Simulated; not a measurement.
FeBiO₃:
```yaml
crystal:
  lattice:
    - [0.00000, 3.88609, 3.88609]
    - [3.88609, 0.00000, 3.88609]
    - [3.88609, 3.88609, 0.00000]
  atoms:
    - { symbol: Bi, position: [0.75000, 0.75000, 0.75000] }
    - { symbol: Fe, position: [0.00000, 0.00000, 0.00000] }
    - { symbol: O, position: [0.25000, 0.75000, 0.75000] }
    - { symbol: O, position: [0.25000, 0.25000, 0.75000] }
    - { symbol: O, position: [0.25000, 0.75000, 0.25000] }
    - { symbol: Bi, position: [0.25000, 0.25000, 0.25000] }
    - { symbol: Fe, position: [0.50000, 0.50000, 0.50000] }
    - { symbol: O, position: [0.75000, 0.25000, 0.25000] }
    - { symbol: O, position: [0.75000, 0.75000, 0.25000] }
    - { symbol: O, position: [0.75000, 0.25000, 0.75000] }
```
The run is spin-polarised; directions of the spins, atom by atom: 0 ↑ 0 0 0 0 ↓ 0 0 0.

Relaxed with HSE06. Special points in fractions of this cell's reciprocal vectors: Γ (0.000, 0.000, 0.000); X (0.500, 0.000, 0.500); U (0.625, 0.250, 0.625); K (0.375, 0.375, 0.750); L (0.500, 0.500, 0.500); W (0.500, 0.250, 0.750).

Q: List the band energies nearest the valence-band maximum at these points for plane-wave PAW HSE06.

A: In eV from the valence-band maximum; about four levels below and three above (degenerate sets whole), none deeper than 8.9 eV; points with the same levels are listed once.

```
k                            below                above
---  -----------------------------  -------------------
Γ ↑  -1.27 -1.27 -0.88 -0.88 -0.88       3.71 3.71 3.71
X ↑        -1.63 -1.28 -1.20 -0.85       1.56 3.27 4.07
U ↑        -1.43 -1.18 -1.14 -0.52       2.46 3.78 3.78
L ↑          -1.58 -1.55 0.00 0.00  2.23 2.59 3.94 3.94
W ↑        -1.50 -1.46 -1.46 -0.51  3.14 3.16 4.15 4.16
```

Space group Pm-3m (cubic perovskite). A made-up cell: these elements were put on the sites of a structure type; neither database checked (COD, Materials Project) lists it. It is not the phase usual at ambient conditions (space group No. 161). The cell was relaxed with HSE06 under the symmetry of its start, as lowered by the spin order; whether a distortion lowers the energy is not shown. The final state is antiferromagnetic, chosen from 4 collinear starts compared on coarse meshes with r²SCAN (ties went to the first, and starts can fall back to one state), not a proven ground state. Other orbital occupations within this spin state were not tried. The hybrid was solved on a coarse mesh, the path and, where they were found, the r²SCAN edge points; its band edges are the extreme levels among these. Point labels and valley counts follow the cell and symmetry of the run, lower than the named group. Scalar-relativistic: spin–orbit coupling is off unless named, which matters more the heavier the elements.

Potentials: the later of the program's two PAW sets.
